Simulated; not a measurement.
Fields on a plane of BaHfO3 (cubic perovskite)

```
BaHfO3
1.0
    4.12114     0.00000     0.00000
    0.00000     4.12114     0.00000
    0.00000     0.00000     4.12114
Ba Hf O
1 1 3
Direct
  0.50000   0.50000   0.50000
  0.00000   0.00000   0.00000
  0.00000   0.50000   0.00000
  0.50000   0.00000   0.00000
  0.00000   0.00000   0.50000
```

The slice is a {100} plane (indices of the conventional cell) through the point (0.500, 0.000, 0.000) (fractional), spanned by u = [100] and v = [010] in vectors of this cell: u (4.12 Å) and v (4.12 Å, at 90° to u). It covers one period; positions are fractions (u, v).

Atoms on it: Hf at (0.50, 0.00); O at (0.50, 0.50); O at (0.00, 0.00).

Method: LDA (plane waves to 420 eV, PAW, scalar-relativistic). k mesh 8×8×8. These are valence fields of a PAW run, semicore shells included where kept as valence: close to a nucleus they are smooth pseudo fields. BaHfO3 is run without spin polarisation. BaHfO3 was relaxed with its symmetry unable to fall. Spin-orbit coupling is left out, though Hf is heavy. The relaxation of BaHfO3 began in P4mm and ended in this group.

```
|xxx%@@#-.-*%@@xxxxx@@%*-.-#@@%xx|
|xxx@@@#-.:+%@@xxxxx@@%+:.-#@@@xx|
|x%@@@@*-.:=#@@@@x@@@@#=:.-*@@@@%|
|@@@@@%*:..-*%@@@@@@@%*-..:*%@@@@|
|@@@@%#+:..:=*#%%@%%#*=:..:+#%@@@|
|@@%%#*-.  .:-=+***+=-:.  .-*#%%@|
|%%##*=:.   ..::---::..   .:=*##%|
|***+-:.    .....:.....    .:-+**|
|==-::.   ..::-------::..   .::-=|
|::..    .:-+**#####**+-:.    ..:|
|       .:=*#%@@@@@@@%#*=:.      |
|       :-*#%@@@@@@@@@%#*-:      |
|      .:+#%@@@@%x%@@@@%#+:.     |
|      .-*#%@@@xxxxx@@@%#*-.     |
|      :=*%@@@%xxxxx%@@@%*=:     |
|      :=*%@@@xxxxxxx@@@%*=:     |
|      :=*%@@@%xxxxx%@@@%*=:     |
|      .-*#%@@@xxxxx@@@%#*-.     |
|      .:+#%@@@@%x%@@@@%#+:.     |
|       :-*#%@@@@@@@@@%#*-:      |
|       .:=*#%@@@@@@@%#*=:.      |
|::..    .:-+**#####**+-:.    ..:|
|==-::.   ..::-------::..   .::-=|
|***+-:.    .....:.....    .:-+**|
|%%##*=:.   ..::---::..   .:=*##%|
|@@%%#*-.  .:-=+***+=-:.  .-*#%%@|
|@@@@%#+:..:=*#%%@%%#*=:..:+#%@@@|
|@@@@@%*:..-*%@@@@@@@%*-..:*%@@@@|
|x%@@@@*-.:=#@@@@x@@@@#=:.-*@@@@%|
|xxx@@@#-.:+%@@xxxxx@@%+:.-#@@@xx|
|xxx%@@#-.-*%@@xxxxx@@%*-.-#@@%xx|
|xxxx@@#-:-*@@xxxxxxx@@*-:-#@@xxx|
```
Scale: ten equal steps from 0.01 (start of ' ') to 0.85 (end of '@'), in the order ' .:-=+*#%@'. Values: electron localisation function (ELF). The map has 32 points along u (one character each, u = 0 at the left) and 32 along v (v = 0 in the bottom row). Points within 0.4 Å of a nucleus are blanked (x), as the pseudised field means little there.

```
|####*+===+*#%%@@@@@%%#*+===+*###|
|###**+====*##%@@@@@%##*====+**##|
|#***+==-==+*#%%%@%%%#*+==-==+***|
|**+++=---==+*##%%%##*+==---=+++*|
|+++==-----=++*#####*++=-----==++|
|====---:::-==+*****+==-:::---===|
|-----::::::-===+++===-::::::----|
|-::::::::::--=======--::::::::::|
|::::....:::---=====---:::....:::|
|........::---=======---::.......|
|........::--==+++++==--::.......|
|     ...:--=++*****++=--:...    |
|     ..::-==+**###**+==-::..    |
|     ..::-=++*#####*++=-::..    |
|     ..::-=+**#####**+=-::..    |
|     ..:--=+*#######*+=--:..    |
|     ..::-=+**#####**+=-::..    |
|     ..::-=++*#####*++=-::..    |
|     ..::-==+**###**+==-::..    |
|     ...:--=++*****++=--:...    |
|........::--==+++++==--::.......|
|........::---=======---::.......|
|::::....:::---=====---:::....:::|
|-::::::::::--=======--::::::::::|
|-----::::::-===+++===-::::::----|
|====---:::-==+*****+==-:::---===|
|+++==-----=++*#####*++=-----==++|
|**+++=---==+*##%%%##*+==---=+++*|
|#***+==-==+*#%%%@%%%#*+==-==+***|
|###**+====*##%@@@@@%##*====+**##|
|####*+===+*#%%@@@@@%%#*+===+*###|
|####*+===+*#%@@@@@@@%#*+===+*###|
```
Scale: ten equal steps from -1.48 (start of ' ') to 1.55 (end of '@'), in the order ' .:-=+*#%@'. Values: log₁₀ of the valence density in e/Å³. The map has 32 points along u (one character each, u = 0 at the left) and 32 along v (v = 0 in the bottom row). The scale is logarithmic, as a density can span decades between atoms and voids.

The density on the Hf–O line (2.06 Å) at its density minimum, 1.1 Å from Hf is 0.76 e/Å³ and the ELF at that point is 0.2.
